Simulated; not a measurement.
## zincblende-structured RaS

The computed numbers are results of PBE, scalar-relativistic (no spin polarisation) in a plane-wave PAW code at 600 eV, Γ-centred 8×8×8 mesh, 0.05 eV Gaussian smearing; PAW files: the program's generated set soft_2.

```yaml
crystal:
  lattice:
    - [0.00000, 3.62094, 3.62094]
    - [3.62094, 0.00000, 3.62094]
    - [3.62094, 3.62094, 0.00000]
  atoms:
    - { symbol: Ra, position: [0.00000, 0.00000, 0.00000] }
    - { symbol: S, position: [0.25000, 0.25000, 0.25000] }
```

This is a trial structure: the heavier alkaline earths' oxides and chalcogenides take the rock-salt structure.

Cell and atoms are those of this level's equilibrium.

Path: Γ–X–U | K–Γ–L–W–X, with Γ = (0.000, 0.000, 0.000), X = (-0.500, -0.500, 0.000), U = (-0.375, -0.375, 0.250), K = (-0.375, 0.000, 0.375), L = (0.000, 0.000, 0.500), W = (-0.500, -0.250, 0.250) in reciprocal vectors of the calculation's cell.

Q: Is it a metal or an insulator, and if it has a gap, where are the band edges on this path?

A: An insulator with a gap of 2.16 eV on the path, the valence band topping at X and the conduction band bottoming at Γ; the smallest direct gap is 2.86 eV.

Levels between -5 and 3 eV from the Fermi level at the path's named points:
```tsv
point	below E_F (eV)	above E_F (eV)
Γ	-1.78 -1.78 -1.78	1.08
X	-2.28 -1.08 -1.08	2.45
U and K	-2.03 -1.26 -1.22	2.41
L	-1.73 -1.52 -1.52	
W	-1.90 -1.51 -1.08	2.42
```

Formal charges Ra²⁺, S²⁻ balance and leave closed shells on every ion, so a band insulator is expected, and the gap is 2.16 eV.

Within 0.6 eV of the edges the projected states are 97 % S 3p at the top of the valence band and 79 % Ra 7s at the bottom of the conduction band. The lowest excitation takes an electron from S back to Ra, as in polar semiconductors.

Kohn–Sham gaps of semilocal functionals lie under measured ones, often by a third or more. No spin–orbit coupling, a notable omission for heavy elements.

Cost: a run of the PBE single point behind this (2 atoms in its input) took 14 s on 2 threads (processor not recorded). The program was a development build.
